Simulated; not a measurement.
A run. Input:

Input:
```yaml
crystal:
  lattice:
    - [0.0, 2.5436217503, 2.5436217503]
    - [2.5436217503, 0.0, 2.5436217503]
    - [2.5436217503, 2.5436217503, 0.0]
  atoms:
    - { symbol: Sn, position: [0.0, 0.0, 0.0] }
    - { symbol: C, position: [0.75, 0.75, 0.75] }
kpoints:
  mp_grid: { grid: [9, 9, 9] }
basis: { xc_grid: 2 }
hamiltonian:
  xc: pbe
  pseudopotentials: { paw: { folder: ./paw }, kind: paw }
scf:
  occupations: { method: gaussian, width: 0.01 }
relax:
  f_tol: 0.01
  max_steps: 60
  cell: { stress_tol: 0.015 }
output: { eigenvalues: true }
```

Output (shortened):

```
Pseudopotential: Sn, paw, valence charge 14
Pseudopotential: C, paw, valence charge 4
Functional definition: PBE
Crystal: 2 atoms, lattice volume = 32.915 Å³
Basis set: ecut = 420 eV, 645 PW (Γ), exchange–correlation on 50×50×50 points (8 copies of the dense FFT grid, shifted against one another)
Bands: 13, of which v1, the nominal top of the filled ones, is band 9 counted from 1 (8 counted from 0)
Symmetry: 24 space group operations
Space group: F-43m (ITA 216), of the structure as read, at distance tolerance 3.2e-5 Å
k-points: 35 of 729 (time reversal used)
SCF iter   1: F=—  HF=-6274.741828 eV  |F-HF|=—  |Δ(HF+E_count)|=         —  Δρ=9.04e-2  dr2=4.32e0  ethr=3.10e-3  ⟨swp⟩=6.1  Hψ=2890  notcnv=0
preconditioner: auto → none
SCF iter   2: F=—  HF=-6273.722025 eV  |F-HF|=—  |Δ(HF+E_count)|=    1.02e0  Δρ=3.31e-2  dr2=5.59e-1  ethr=3.10e-3  ⟨swp⟩=2.8  Hψ=1029  notcnv=0
SCF iter   3: F=—  HF=-6273.589392 eV  |F-HF|=—  |Δ(HF+E_count)|=   1.33e-1  Δρ=3.60e-3  dr2=2.42e-3  ethr=3.10e-3  ⟨swp⟩=2.0  Hψ=681  notcnv=0
SCF iter   4: F=—  HF=-6273.591513 eV  |F-HF|=—  |Δ(HF+E_count)|=   2.12e-3  Δρ=4.51e-4  dr2=5.20e-5  ethr=1.35e-5  ⟨swp⟩=3.0  Hψ=940  notcnv=0
SCF iter   5: F=—  HF=-6273.591548 eV  |F-HF|=—  |Δ(HF+E_count)|=   3.56e-5  Δρ=9.24e-5  dr2=1.76e-6  ethr=2.89e-7  ⟨swp⟩=2.0  Hψ=858  notcnv=0
SCF iter   6: F=-6273.591548 eV  HF=-6273.591548 eV  |F-HF|=6.46e-9  |Δ(HF+E_count)|=   4.95e-7  Δρ=1.39e-5  dr2=6.54e-8  ethr=5.56e-10  ⟨swp⟩=6.8  Hψ=2335  notcnv=0
SCF 1 converged in 6 iterations: F = -6273.591548 eV  dr2 = 6.54e-8
relax step   1: F+E_penalty+E_count = -6273.59154795 eV  Δ(F+E_penalty+E_count) = +0.000e0 eV  max|allowed force component| = 3.053e-16 eV/Å  Δτ_max = 0.0000 Å  P = +0.027 GPa  Ω = 32.915 Å³  (6 SCF iters, dr2 threshold 1.00e-7 eV, accepted)
Crystal: 2 atoms, lattice volume = 32.923 Å³
iter 1 solved again at ethr=5.11e-9 eV; its pass at ethr=3.10e-3 eV (dr2=9.20e-7 eV) is discarded
SCF iter   1: F=—  HF=-6273.591543 eV  |F-HF|=—  |Δ(HF+E_count)|=         —  Δρ=4.48e-5  dr2=9.99e-7  ethr=5.11e-9  ⟨swp⟩=2.0  Hψ=3114  notcnv=0
preconditioner: auto → none
SCF iter   2: F=—  HF=-6273.591544 eV  |F-HF|=—  |Δ(HF+E_count)|=   1.20e-6  Δρ=1.50e-5  dr2=9.86e-8  ethr=5.11e-9  ⟨swp⟩=2.1  Hψ=545  notcnv=0
iter 3 did not close the SCF: its close was put off for the readings that it lacked (scf_convergence_deferred on its scf_iter line)
SCF iter   3: F=-6273.591544 eV  HF=-6273.591544 eV  |F-HF|=7.66e-10  |Δ(HF+E_count)|=   1.61e-8  Δρ=1.92e-6  dr2=6.63e-10  ethr=5.48e-10  ⟨swp⟩=2.0  Hψ=546  notcnv=0
iter 4 did not close the SCF: its close was put off for the readings that it lacked (scf_convergence_deferred on its scf_iter line)
SCF iter   4: F=-6273.591544 eV  HF=-6273.591544 eV  |F-HF|=5.28e-11  |Δ(HF+E_count)|=  9.33e-10  Δρ=5.39e-7  dr2=5.22e-11  ethr=3.68e-12  ⟨swp⟩=2.9  Hψ=807  notcnv=0
iter 5 did not close the SCF: its close was put off for the readings that it lacked (scf_convergence_deferred on its scf_iter line)
SCF iter   5: F=-6273.591544 eV  HF=-6273.591544 eV  |F-HF|=3.64e-12  |Δ(HF+E_count)|=  6.64e-11  Δρ=3.81e-8  dr2=4.30e-13  ethr=1.00e-12  ⟨swp⟩=2.3  Hψ=680  notcnv=0
SCF iter   6: F=-6273.591544 eV  HF=-6273.591544 eV  |F-HF|=0.00e0  |Δ(HF+E_count)|=  1.82e-12  Δρ=6.78e-9  dr2=1.35e-14  ethr=1.00e-12  ⟨swp⟩=1.0  Hψ=1051  notcnv=0
SCF 2 converged in 6 iterations: F = -6273.591544 eV  dr2 = 1.35e-14
relax step   2: F+E_penalty+E_count = -6273.59154370 eV  Δ(F+E_penalty+E_count) = +4.256e-6 eV  max|allowed force component| = 5.089e-17 eV/Å  Δτ_max = 0.0000 Å  P = -0.004 GPa  Ω = 32.923 Å³  energy of the carried Pulay correction = -4.890e-6 eV  (6 SCF …
Crystal: 2 atoms, lattice volume = 32.923 Å³
iter 1 solved again at ethr=3.54e-7 eV; its pass at ethr=3.10e-3 eV (dr2=6.37e-5 eV) is discarded
SCF iter   1: F=—  HF=-6273.591540 eV  |F-HF|=—  |Δ(HF+E_count)|=         —  Δρ=2.16e-6  dr2=9.51e-10  ethr=3.54e-7  ⟨swp⟩=2.9  Hψ=4035  notcnv=0
preconditioner: auto → none
SCF iter   2: F=—  HF=-6273.591544 eV  |F-HF|=—  |Δ(HF+E_count)|=   3.72e-6  Δρ=1.73e-6  dr2=7.46e-10  ethr=5.28e-12  ⟨swp⟩=3.6  Hψ=1119  notcnv=0
SCF iter   3: F=—  HF=-6273.591544 eV  |F-HF|=—  |Δ(HF+E_count)|=  3.89e-10  Δρ=9.30e-7  dr2=1.98e-10  ethr=4.15e-12  ⟨swp⟩=3.0  Hψ=799  notcnv=0
SCF iter   4: F=—  HF=-6273.591544 eV  |F-HF|=—  |Δ(HF+E_count)|=  1.07e-10  Δρ=4.66e-7  dr2=4.49e-11  ethr=1.10e-12  ⟨swp⟩=2.2  Hψ=667  notcnv=0
SCF iter   5: F=—  HF=-6273.591544 eV  |F-HF|=—  |Δ(HF+E_count)|=  3.64e-12  Δρ=3.76e-7  dr2=2.90e-11  ethr=1.00e-12  ⟨swp⟩=1.0  Hψ=455  notcnv=0
SCF iter   6: F=—  HF=-6273.591544 eV  |F-HF|=—  |Δ(HF+E_count)|=  1.27e-11  Δρ=1.85e-7  dr2=7.15e-12  ethr=1.00e-12  ⟨swp⟩=1.0  Hψ=455  notcnv=0
SCF iter   7: F=—  HF=-6273.591544 eV  |F-HF|=—  |Δ(HF+E_count)|=  7.28e-12  Δρ=1.49e-7  dr2=4.50e-12  ethr=1.00e-12  ⟨swp⟩=1.0  Hψ=455  notcnv=0
iter 8 did not close the SCF: its close was put off for the readings that it lacked (scf_convergence_deferred on its scf_iter line)
SCF iter   8: F=-6273.591544 eV  HF=-6273.591544 eV  |F-HF|=1.82e-12  |Δ(HF+E_count)|=    0.00e0  Δρ=6.29e-8  dr2=8.20e-13  ethr=1.00e-12  ⟨swp⟩=1.0  Hψ=455  notcnv=0
iter 9 did not close the SCF: its close was put off for the readings that it lacked (scf_convergence_deferred on its scf_iter line)
SCF iter   9: F=-6273.591544 eV  HF=-6273.591544 eV  |F-HF|=1.82e-12  |Δ(HF+E_count)|=    0.00e0  Δρ=4.09e-8  dr2=3.38e-13  ethr=1.00e-12  ⟨swp⟩=1.0  Hψ=455  notcnv=0
iter 10 did not close the SCF: its close was put off for the readings that it lacked (scf_convergence_deferred on its scf_iter line)
SCF iter  10: F=-6273.591544 eV  HF=-6273.591544 eV  |F-HF|=2.73e-12  |Δ(HF+E_count)|=  1.82e-12  Δρ=1.96e-9  dr2=8.80e-16  ethr=1.00e-12  ⟨swp⟩=1.0  Hψ=455  notcnv=0
iter 11 did not close the SCF: its close was put off for the readings that it lacked (scf_convergence_deferred on its scf_iter line)
SCF iter  11: F=-6273.591544 eV  HF=-6273.591544 eV  |F-HF|=9.09e-13  |Δ(HF+E_count)|=    0.00e0  Δρ=1.24e-9  dr2=2.23e-16  ethr=1.00e-12  ⟨swp⟩=1.0  Hψ=455  notcnv=0
SCF iter  12: F=-6273.591544 eV  HF=-6273.591544 eV  |F-HF|=2.73e-12  |Δ(HF+E_count)|=  1.82e-12  Δρ=5.56e-10  dr2=6.79e-17  ethr=1.00e-12  ⟨swp⟩=2.7  Hψ=1253  notcnv=0
SCF 3 converged in 12 iterations: F = -6273.591544 eV  dr2 = 6.79e-17
relax step   3: F+E_penalty+E_count = -6273.59154370 eV  Δ(F+E_penalty+E_count) = +1.819e-12 eV  max|allowed force component| = 8.789e-17 eV/Å  Δτ_max = 0.0000 Å  P = -0.004 GPa  Ω = 32.923 Å³  stress off target by 3.92e-3 GPa  SCF on the basis re-selected at …
basis re-selected at this cell: Δ(F+E_penalty+E_count) = +1.819e-12 eV, ΔP = +0.000 GPa vs the last step
the relaxation is at rest under the 24 symmetry operations that the run kept from its start: a minimum is not shown …
SCF converged after 12 iterations
Stability not checked: this state was not tested for a lower state beside it, because too few of the mixer's solves of this state at the end of the SCF gave a …
Free energy (F): -6273.591544 eV
Harris-Foulkes:  -6273.591544 eV  (|F-HF|=2.73e-12)
Internal energy: -6273.591544 eV  (E = F + TS)
E sigma→0 (E₀):  -6273.591544 eV
Fermi energy:    10.953295 eV
--- Per-component energies (eV) ---
  E_band       = -61.851455
  E_kinetic    = 252.539076
  E_local      = -1086.320495  (includes V_loc(G=0)·N_el)
  E_nonlocal   = 168.744105
  E_hartree    = 536.935540
  E_xc         = -171.780532
  E_vxc        = -136.988209  (∫ρ·V_xc dr)
  E_paw        = -4471.092739  (= ΣΔE_a)
  E_vpaw       = -333.697321  (= ΣTr[D̂ρ^β])
  E_aug_tail   = 0.000308  (compensation charges beyond the density's cutoff)
  E_ewald      = -1502.616808
  E_smearing   =  0.000000  (= −TS)
  E_closure    =  0.000000  (closes the sum)
  Σ components = -6273.591544   (vs F -6273.591544, Δ=0.00e0)
  [band-id]    e_kinetic+e_local+e_nonlocal+2·e_hartree+e_vxc+e_vpaw+e_augmentation_tail = -61.851455   (vs E_band -61.851455, Δ=-2.22e-7)
--- Forces (eV/Å), atoms counted from 1 ---
  atom   1  Sn     0.00000000     0.00000000     0.00000000
  atom   2  C      0.00000000     0.00000000     0.00000000
  max |Σ_I F_I| component: 3.24e-17 eV/Å
--- Stress (GPa, compression-positive) ---
       -0.003918       0.000000       0.000000
        0.000000      -0.003918       0.000000
        0.000000       0.000000      -0.003918
  P = ⅓ Tr σ = -0.0039 GPa (-0.039 kbar)
--- Band table (eV; the first three rows and the last of 35) ---
  k-point 0: bands = ["-10.4349", "-10.4349", "-10.4349", "-10.3044", "-10.3044", "-2.9704", "10.6456", "10.6456", "10.6456", "11.2608", "16.5106", "16.5106", "16.5106"]
  k-point 1: bands = ["-10.4378", "-10.4271", "-10.4271", "-10.3043", "-10.3043", "-2.7814", "9.1528", "10.4738", "10.4738", "12.2194", "16.2640", "16.7409", "16.7409"]
  k-point 2: bands = ["-10.4458", "-10.4107", "-10.4107", "-10.3007", "-10.3007", "-2.2252", "7.0812", "10.0942", "10.0942", "12.7514", "16.3015", "17.1164", "17.1164"]
  k-point 34: bands = ["-10.4741", "-10.3720", "-10.3436", "-10.2979", "-10.2837", "0.8362", "3.7453", "6.5064", "7.2581", "14.8168", "15.8717", "17.2649", "19.2731"]
--- Relaxed structure (2 steps of the walk, 2 accepted, 1 SCFs on fresh bases) ---
  F+E_penalty+E_count = -6273.59154370 eV   max|allowed force component| = 8.789e-17 eV/Å   (the final SCF, on the basis selected at the relaxed cell)
  cell:  # Å, volume = 32.9229 Å³
    - [0.0, 2.543837650375448, 2.543837650375448]
    - [2.543837650375448, 0.0, 2.543837650375448]
    - [2.543837650375448, 2.543837650375448, 0.0]
  atoms:
    - { symbol: Sn, position: [0.0, 0.0, 0.0] }
    - { symbol: C, position: [0.75, 0.75, 0.75] }
```

Cost: roughly 13 core-seconds on shared cores.

The start of the workflow was typed in or built on a structure type; neither database checked (COD, Materials Project) lists it. Whether it is the stable phase at ambient conditions was not checked. Symmetry was held in the PBE relaxation; its stability against distortions is not shown here. Its formation energy is positive at this level, so the cell may be metastable or incomplete. Spin–orbit coupling is left out wherever it is not named.

Potentials: the earlier of the program's two PAW sets.

The program is a plane-wave DFT code.
